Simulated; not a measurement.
HfO$_{2}$:
```yaml
crystal:
  lattice:
    - [5.06356, 0.00000, 0.00000]
    - [0.00000, 10.01259, 0.00000]
    - [0.00000, 0.00000, 5.23008]
  atoms:
    - { symbol: Hf, position: [0.75466, 0.11550, 0.46495] }
    - { symbol: Hf, position: [0.24534, 0.88450, 0.53505] }
    - { symbol: Hf, position: [0.74534, 0.88450, 0.96495] }
    - { symbol: Hf, position: [0.25466, 0.11550, 0.03505] }
    - { symbol: Hf, position: [0.25466, 0.38450, 0.53505] }
    - { symbol: Hf, position: [0.74534, 0.61550, 0.46495] }
    - { symbol: Hf, position: [0.24534, 0.61550, 0.03505] }
    - { symbol: Hf, position: [0.75466, 0.38450, 0.96495] }
    - { symbol: O, position: [0.99764, 0.47711, 0.26150] }
    - { symbol: O, position: [0.00236, 0.52289, 0.73850] }
    - { symbol: O, position: [0.50236, 0.52289, 0.76150] }
    - { symbol: O, position: [0.49764, 0.47711, 0.23850] }
    - { symbol: O, position: [0.49764, 0.02289, 0.73850] }
    - { symbol: O, position: [0.50236, 0.97711, 0.26150] }
    - { symbol: O, position: [0.00236, 0.97711, 0.23850] }
    - { symbol: O, position: [0.99764, 0.02289, 0.76150] }
    - { symbol: O, position: [0.62749, 0.28984, 0.62580] }
    - { symbol: O, position: [0.37251, 0.71016, 0.37420] }
    - { symbol: O, position: [0.87251, 0.71016, 0.12580] }
    - { symbol: O, position: [0.12749, 0.28984, 0.87420] }
    - { symbol: O, position: [0.12749, 0.21016, 0.37420] }
    - { symbol: O, position: [0.87251, 0.78984, 0.62580] }
    - { symbol: O, position: [0.37251, 0.78984, 0.87420] }
    - { symbol: O, position: [0.62749, 0.21016, 0.12580] }
```

Relaxed with r²SCAN. Special points in fractions of this cell's reciprocal vectors: Γ (0.000, 0.000, 0.000); X (0.500, 0.000, 0.000); S (0.500, 0.500, 0.000); Y (0.000, 0.500, 0.000); Z (0.000, 0.000, 0.500); U (0.500, 0.000, 0.500); R (0.500, 0.500, 0.500); T (0.000, 0.500, 0.500).

**Question.** List the band energies nearest the valence-band maximum at these points for plane-wave PAW r²SCAN.

**Answer.** In eV from the valence-band maximum; about four levels below and three above (degenerate sets whole), none deeper than 8.9 eV; points with the same levels are listed once.

| k | below | above |
|---|---|---|
| Γ | -0.17 -0.11 -0.04 0.00 | 5.08 5.51 5.59 |
| X | -0.19 -0.19 -0.18 -0.18 | 4.94 4.94 5.61 5.61 |
| S | -0.22 -0.22 -0.22 -0.22 | 5.22 5.22 5.22 5.22 |
| Y | -0.10 -0.10 -0.05 -0.05 | 5.36 5.36 5.41 5.41 |
| Z | -0.41 -0.41 -0.23 -0.23 | 5.37 5.37 5.78 5.78 |
| U | -0.47 -0.47 -0.47 -0.47 | 5.25 5.25 5.25 5.25 |
| R | -0.63 -0.63 -0.63 -0.63 | 5.43 5.43 5.43 5.43 |
| T | -0.38 -0.38 -0.38 -0.38 | 5.45 5.45 5.45 5.45 |

Space group Pbca. The first step of the workflow began from a Materials Project structure, measured or hypothetical; the Crystallography Open Database files this formula in space group No. 61, but the cells were not matched. It is not the phase usual at ambient conditions (monoclinic, space group No. 14). The cell was relaxed with r²SCAN under the symmetry of its start; whether a distortion lowers the energy is not shown. The run is not spin-polarised. Spin–orbit coupling is left out wherever it is not named.

Potentials: the earlier of the program's two PAW sets.
